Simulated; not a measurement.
Input file for the program:

Input:
```yaml
crystal:
  lattice:
    - [-1.6585624521, 1.6585624521, 2.3445983521]
    - [1.6585624521, -1.6585624521, 2.3445983521]
    - [1.6585624521, 1.6585624521, -2.3445983521]
  atoms:
    - { symbol: Cd, position: [0.0, 0.0, 0.0] }
    - { symbol: O, position: [0.5, 0.5, 0.0] }
kpoints:
  mp_grid: { grid: [9, 9, 9] }
hamiltonian:
  xc: hse06
  pseudopotentials: { kind: paw }
scf:
  occupations: { method: gaussian, width: 0.01 }
relax:
  f_tol: 0.01
  max_steps: 60
  cell: { stress_tol: 0.03 }
output: { eigenvalues: true }
```

Output (shortened):

```
Pseudopotential: Cd, paw, valence charge 20
Pseudopotential: O, paw, valence charge 6
Functional definition: HSE06
Crystal: 2 atoms, lattice volume = 25.798 Å³
Basis set: ecut = 420 eV, 531 PW (Γ), exchange–correlation on 48×48×48 points (8 copies of the dense FFT grid, shifted against one another)
Bands: 17, of which v1, the nominal top of the filled ones, is band 13 counted from 1 (12 counted from 0)
Symmetry: 16 space group operations
Space group: I4/mmm (ITA 139), of the structure as read, at distance tolerance 3.0e-5 Å
k-points: 75 of 729
SCF 1 converged in 7 iterations: F = -8821.413099 eV  dr2 = 3.19e-14
Crystal: 2 atoms, lattice volume = 25.798 Å³
Exchange kernel: α = 0.2500, screened, ω = 0.2079 Å⁻¹, Wigner–Seitz truncation, v(0) = 1046.9263 eV·Å³, q-mesh 9×9×9, nearest image of the exchange supercell L …
Frozen-core exchange: fock
SCF 2 stopped early in 7 iterations: F = -8824.875128 eV  dr2 = 7.40e-7
hybrid outer 1: dexx = +1.252e-2 eV, tail = 3.49e-5 eV
Crystal: 2 atoms, lattice volume = 25.798 Å³
Exchange kernel: α = 0.2500, screened, ω = 0.2079 Å⁻¹, Wigner–Seitz truncation, v(0) = 1046.9263 eV·Å³, q-mesh 9×9×9, nearest image of the exchange supercell L …
Frozen-core exchange: fock
SCF 3 stopped early in 5 iterations: F = -8824.875105 eV  dr2 = 2.28e-11
hybrid outer 2: dexx = +3.233e-7 eV, tail = 2.27e-8 eV, Δε = 3.24e-3 eV (about 9.88e-5 eV left of the loop's levels)
Crystal: 2 atoms, lattice volume = 25.798 Å³
Exchange kernel: α = 0.2500, screened, ω = 0.2079 Å⁻¹, Wigner–Seitz truncation, v(0) = 1046.9263 eV·Å³, q-mesh 9×9×9, nearest image of the exchange supercell L …
Frozen-core exchange: fock
SCF 4 converged in 4 iterations: F = -8824.875105 eV  dr2 = 3.82e-13
  Residual-converged pass: ⟨swp⟩=3.9  Hψ=3286  notcnv=0  max |occ|·‖R‖ = 1.0e-8 eV (tolerance 1.0e-8 eV)  dr2=3.79e-13  dr2_onsite=5.60e-15  max |Δocc| = 0.0e0
hybrid outer 3: dexx = +3.444e-10 eV, tail = 9.54e-12 eV, Δε = 1.51e-4 eV (about 4.83e-6 eV left of the loop's levels)
relax step   1: F+E_penalty+E_count = -8824.87510529 eV  Δ(F+E_penalty+E_count) = +0.000e0 eV  max|allowed force component| = 0.0 eV/Å  Δτ_max = 0.0000 Å  P = +1.439 GPa  Ω = 25.798 Å³  (23 SCF iters, accepted)
Crystal: 2 atoms, lattice volume = 26.102 Å³
Exchange kernel: α = 0.2500, screened, ω = 0.2079 Å⁻¹, Wigner–Seitz truncation, v(0) = 1046.9267 eV·Å³, q-mesh 9×9×9, nearest image of the exchange supercell L …
Frozen-core exchange: fock
SCF 5 stopped early in 5 iterations: F = -8824.874630 eV  dr2 = 9.07e-6
hybrid outer 1: dexx = +1.710e-2 eV, tail = 9.28e-5 eV
Crystal: 2 atoms, lattice volume = 26.102 Å³
Exchange kernel: α = 0.2500, screened, ω = 0.2079 Å⁻¹, Wigner–Seitz truncation, v(0) = 1046.9267 eV·Å³, q-mesh 9×9×9, nearest image of the exchange supercell L …
Frozen-core exchange: fock
SCF 6 stopped early in 6 iterations: F = -8824.875103 eV  dr2 = 5.02e-11
hybrid outer 2: dexx = +8.213e-7 eV, tail = 7.57e-8 eV, Δε = 4.36e-3 eV (about 1.49e-4 eV left of the loop's levels)
Crystal: 2 atoms, lattice volume = 26.102 Å³
Exchange kernel: α = 0.2500, screened, ω = 0.2079 Å⁻¹, Wigner–Seitz truncation, v(0) = 1046.9267 eV·Å³, q-mesh 9×9×9, nearest image of the exchange supercell L …
Frozen-core exchange: fock
SCF 7 converged in 4 iterations: F = -8824.875103 eV  dr2 = 2.74e-12
  Residual-converged pass: ⟨swp⟩=4.0  Hψ=3380  notcnv=0  max |occ|·‖R‖ = 9.9e-9 eV (tolerance 1.0e-8 eV)  dr2=2.45e-12  dr2_onsite=2.24e-12  max |Δocc| = 0.0e0
hybrid outer 3: dexx = +3.022e-10 eV, tail = 2.41e-11 eV, Δε = 7.89e-5 eV (about 3.25e-6 eV left of the loop's levels)
relax step   2: F+E_penalty+E_count = -8824.87510305 eV  Δ(F+E_penalty+E_count) = +2.237e-6 eV  max|allowed force component| = 0.0 eV/Å  Δτ_max = 0.0000 Å  P = -0.334 GPa  Ω = 26.102 Å³  energy of the carried Pulay correction = -1.031e-3 eV  (15 SCF iters, accepted)
Crystal: 2 atoms, lattice volume = 26.044 Å³
Exchange kernel: α = 0.2500, screened, ω = 0.2079 Å⁻¹, Wigner–Seitz truncation, v(0) = 1046.9267 eV·Å³, q-mesh 9×9×9, nearest image of the exchange supercell L …
Frozen-core exchange: fock
SCF 8 stopped early in 5 iterations: F = -8824.875342 eV  dr2 = 3.24e-7
hybrid outer 1: dexx = +6.226e-4 eV, tail = 3.37e-6 eV
Crystal: 2 atoms, lattice volume = 26.044 Å³
Exchange kernel: α = 0.2500, screened, ω = 0.2079 Å⁻¹, Wigner–Seitz truncation, v(0) = 1046.9267 eV·Å³, q-mesh 9×9×9, nearest image of the exchange supercell L …
Frozen-core exchange: fock
SCF 9 converged in 6 iterations: F = -8824.875360 eV  dr2 = 2.34e-13
  Residual-converged pass: ⟨swp⟩=4.0  Hψ=3400  notcnv=0  max |occ|·‖R‖ = 9.9e-9 eV (tolerance 1.0e-8 eV)  dr2=1.96e-13  dr2_onsite=1.80e-14  max |Δocc| = 0.0e0
hybrid outer 2: dexx = +3.018e-8 eV, tail = 2.75e-9 eV, Δε = 8.39e-4 eV (about 2.86e-5 eV left of the loop's levels)
Crystal: 2 atoms, lattice volume = 26.044 Å³
Exchange kernel: α = 0.2500, screened, ω = 0.2079 Å⁻¹, Wigner–Seitz truncation, v(0) = 1046.9267 eV·Å³, q-mesh 9×9×9, nearest image of the exchange supercell L …
Frozen-core exchange: fock
SCF 10 converged in 2 iterations: F = -8824.875360 eV  dr2 = 1.68e-12
  Residual-converged pass: ⟨swp⟩=3.1  Hψ=3091  notcnv=0  max |occ|·‖R‖ = 9.8e-9 eV (tolerance 1.0e-8 eV)  dr2=1.67e-12  dr2_onsite=6.84e-13  max |Δocc| = 0.0e0
hybrid outer 3: dexx = +9.663e-12 eV, tail = 5.22e-12 eV, Δε = 1.52e-5 eV (about 1.53e-6 eV left of the loop's levels), ΔF = 0.0 eV/Å (tail inf)
relax step   3: F+E_penalty+E_count = -8824.87535971 eV  Δ(F+E_penalty+E_count) = -2.567e-4 eV  max|allowed force component| = 0.0 eV/Å  Δτ_max = 0.0000 Å  P = -0.005 GPa  Ω = 26.044 Å³  energy of the carried Pulay correction = -8.355e-4 eV  (13 SCF iters, accepted)
Crystal: 2 atoms, lattice volume = 26.044 Å³
Exchange kernel: α = 0.2500, screened, ω = 0.2079 Å⁻¹, Wigner–Seitz truncation, v(0) = 1046.9267 eV·Å³, q-mesh 9×9×9, nearest image of the exchange supercell L …
Frozen-core exchange: fock
SCF 11 stopped early in 5 iterations: F = -8824.876232 eV  dr2 = 2.38e-11
hybrid outer 1: dexx = +6.431e-7 eV, tail = 1.43e-8 eV
Crystal: 2 atoms, lattice volume = 26.044 Å³
Exchange kernel: α = 0.2500, screened, ω = 0.2079 Å⁻¹, Wigner–Seitz truncation, v(0) = 1046.9267 eV·Å³, q-mesh 9×9×9, nearest image of the exchange supercell L …
Frozen-core exchange: fock
SCF 12 converged in 4 iterations: F = -8824.876232 eV  dr2 = 3.57e-13
  Residual-converged pass: ⟨swp⟩=4.0  Hψ=3379  notcnv=0  max |occ|·‖R‖ = 9.9e-9 eV (tolerance 1.0e-8 eV)  dr2=2.86e-13  dr2_onsite=2.61e-14  max |Δocc| = 0.0e0
hybrid outer 2: dexx = +1.171e-10 eV, tail = 3.28e-12 eV, Δε = 3.59e-5 eV (about 1.61e-6 eV left of the loop's levels)
the result that the run told at F = -8824.87623229 eV no longer stands: the run goes on from it, starts anew, ends without it, or has found it to be no result …
relax step   4: F+E_penalty+E_count = -8824.87623229 eV  Δ(F+E_penalty+E_count) = -8.726e-4 eV  max|allowed force component| = 0.0 eV/Å  Δτ_max = 0.0000 Å  P = +0.032 GPa  Ω = 26.044 Å³  stress off target by 4.81e-2 GPa  SCF on the basis re-selected at this …
Crystal: 2 atoms, lattice volume = 26.047 Å³
Exchange kernel: α = 0.2500, screened, ω = 0.2079 Å⁻¹, Wigner–Seitz truncation, v(0) = 1046.9267 eV·Å³, q-mesh 9×9×9, nearest image of the exchange supercell L …
Frozen-core exchange: fock
SCF 13 stopped early in 5 iterations: F = -8824.876222 eV  dr2 = 1.37e-9
hybrid outer 1: dexx = +2.963e-6 eV, tail = 2.19e-8 eV
Crystal: 2 atoms, lattice volume = 26.047 Å³
Exchange kernel: α = 0.2500, screened, ω = 0.2079 Å⁻¹, Wigner–Seitz truncation, v(0) = 1046.9267 eV·Å³, q-mesh 9×9×9, nearest image of the exchange supercell L …
Frozen-core exchange: fock
SCF 14 converged in 4 iterations: F = -8824.876222 eV  dr2 = 2.65e-12
  Residual-converged pass: ⟨swp⟩=4.0  Hψ=3409  notcnv=0  max |occ|·‖R‖ = 1.0e-8 eV (tolerance 1.0e-8 eV)  dr2=2.60e-12  dr2_onsite=1.49e-13  max |Δocc| = 0.0e0
hybrid outer 2: dexx = +4.619e-10 eV, tail = 1.76e-11 eV, Δε = 9.03e-5 eV (about 3.10e-6 eV left of the loop's levels)
relax step   5: F+E_penalty+E_count = -8824.87622241 eV  Δ(F+E_penalty+E_count) = +9.880e-6 eV  max|allowed force component| = 0.0 eV/Å  Δτ_max = 0.0000 Å  P = +0.014 GPa  Ω = 26.047 Å³  energy of the carried Pulay correction = -1.058e-5 eV  (9 SCF iters, accepted)
Crystal: 2 atoms, lattice volume = 26.047 Å³
Exchange kernel: α = 0.2500, screened, ω = 0.2079 Å⁻¹, Wigner–Seitz truncation, v(0) = 1046.9267 eV·Å³, q-mesh 9×9×9, nearest image of the exchange supercell L …
Frozen-core exchange: fock
SCF 15 converged in 2 iterations: F = -8824.876226 eV  dr2 = 3.31e-12
hybrid outer 1: dexx = +1.663e-9 eV, tail = 1.40e-9 eV
Crystal: 2 atoms, lattice volume = 26.047 Å³
Exchange kernel: α = 0.2500, screened, ω = 0.2079 Å⁻¹, Wigner–Seitz truncation, v(0) = 1046.9267 eV·Å³, q-mesh 9×9×9, nearest image of the exchange supercell L …
Frozen-core exchange: fock
SCF 16 converged in 2 iterations: F = -8824.876226 eV  dr2 = 6.71e-13
  Residual-converged pass: ⟨swp⟩=3.0  Hψ=2960  notcnv=0  max |occ|·‖R‖ = 8.6e-9 eV (tolerance 1.0e-8 eV)  dr2=6.77e-13  dr2_onsite=2.13e-13  max |Δocc| = 0.0e0
hybrid outer 2: dexx = +5.969e-13 eV, tail = 1.78e-12 eV, Δε = 2.18e-6 eV (about 2.18e-6 eV left of the loop's levels)
relax step   6: F+E_penalty+E_count = -8824.87622616 eV  Δ(F+E_penalty+E_count) = -3.748e-6 eV  max|allowed force component| = 0.0 eV/Å  Δτ_max = 0.0000 Å  P = +0.014 GPa  Ω = 26.047 Å³  stress off target by 2.22e-2 GPa  SCF on the basis re-selected at this …
hybrid SCF converged: 2 outer / 4 inner (+0 warm-up), last move |dexx| = 5.97e-13 eV, tail = 1.78e-12 eV
Stability not checked (fock_operator)
Free energy (F): -8824.876226 eV
Frozen-core exchange: fock
Harris-Foulkes:  -8824.876226 eV  (|F-HF|=0.00e0)
Internal energy: -8824.876226 eV  (E = F + TS)
E sigma→0 (E₀):  -8824.876226 eV
Fermi energy:    12.008641 eV
--- Per-component energies (eV) ---
  E_band       = -422.527121
  E_kinetic    = 681.740056
  E_local      = -3046.737768  (includes V_loc(G=0)·N_el)
  E_nonlocal   = 83.634135
  E_hartree    = 1414.041930
  E_xc         = -199.885928
  E_vxc        = -249.943564  (∫ρ·V_xc dr)
  E_exx        = -107.691740  (= α·E_x^exact, valence–valence)
  E_paw        = -4190.539521  (= ΣΔE_a)
  E_vpaw       = -503.922733  (= ΣTr[D̂ρ^β])
  E_aug_tail   = 0.002375  (compensation charges beyond the density's cutoff)
  E_ewald      = -3458.811100
  E_core_change = -0.628665  (= ΣΔE_core)
  E_smearing   =  0.000000  (= −TS)
  E_closure    =  0.000000  (closes the sum)
  Σ components = -8824.876226   (vs F -8824.876226, Δ=0.00e0)
--- Forces (eV/Å), atoms counted from 1 ---
  atom   1  Cd     0.00000000     0.00000000     0.00000000
  atom   2  O      0.00000000     0.00000000     0.00000000
  max |Σ_I F_I| component: 0.0 eV/Å
--- Stress (GPa, compression-positive) ---
        0.010206       0.000000       0.000000
        0.000000       0.010206       0.000000
        0.000000       0.000000       0.022238
  P = ⅓ Tr σ = 0.0142 GPa (0.142 kbar)
--- Band table (eV; the first three rows and the last of 75) ---
  k-point 0: bands = ["-93.5181", "-53.2794", "-53.2794", "-53.2793", "-7.3372", "4.0450", "4.0450", "4.0453", "4.2966", "4.2969", "10.2105", "10.2110", "10.2110", "12.4767", "27.6508", "30.3262", "30.3263"]
  k-point 1: bands = ["-93.5179", "-53.2814", "-53.2803", "-53.2802", "-7.2254", "3.9916", "4.0427", "4.0927", "4.0929", "4.3273", "9.5357", "10.1584", "10.1589", "13.9132", "26.6555", "28.7423", "28.7438"]
  k-point 2: bands = ["-93.5174", "-53.2866", "-53.2824", "-53.2824", "-6.9769", "3.7040", "3.8578", "4.2448", "4.2449", "4.4050", "8.8596", "9.9476", "9.9482", "16.1491", "25.0072", "25.4655", "27.4297"]
  k-point 74: bands = ["-93.5165", "-53.2958", "-53.2875", "-53.2863", "-6.6599", "3.6240", "4.4181", "4.6035", "4.7174", "4.9451", "7.2620", "8.9874", "9.4120", "17.5795", "21.9689", "23.6102", "26.8709"]
--- Relaxed structure (4 steps of the walk, 4 accepted, 2 SCFs on fresh bases) ---
  F+E_penalty+E_count = -8824.87622616 eV   max|allowed force component| = 0.0 eV/Å   (the final SCF, on the basis selected at the relaxed cell)
  cell:  # Å, volume = 26.0471 Å³
    - [-1.663717044711019, 1.663717044711019, 2.3525567277237784]
    - [1.663717044711019, -1.663717044711019, 2.3525567277237784]
    - [1.663717044711019, 1.663717044711019, -2.3525567277237784]
  atoms:
    - { symbol: Cd, position: [2.357987856630858e-71, 0.0, 0.0] }
    - { symbol: O, position: [0.49999999999999994, 0.49999999999999994, 0.0] }
```

Cost: very roughly 11 core-minutes on shared cores.

The relaxed crystal is rock salt (Fm-3m) within a loose tolerance. The start was very slightly tetragonal, so the run found I4/mmm at its tight tolerance, and a tiny tetragonal distortion is left in the relaxed cell. Scalar-relativistic: spin–orbit coupling is off unless named, which matters more the heavier the elements.

Potentials: the later of the program's two PAW sets.

The program is a plane-wave DFT code.
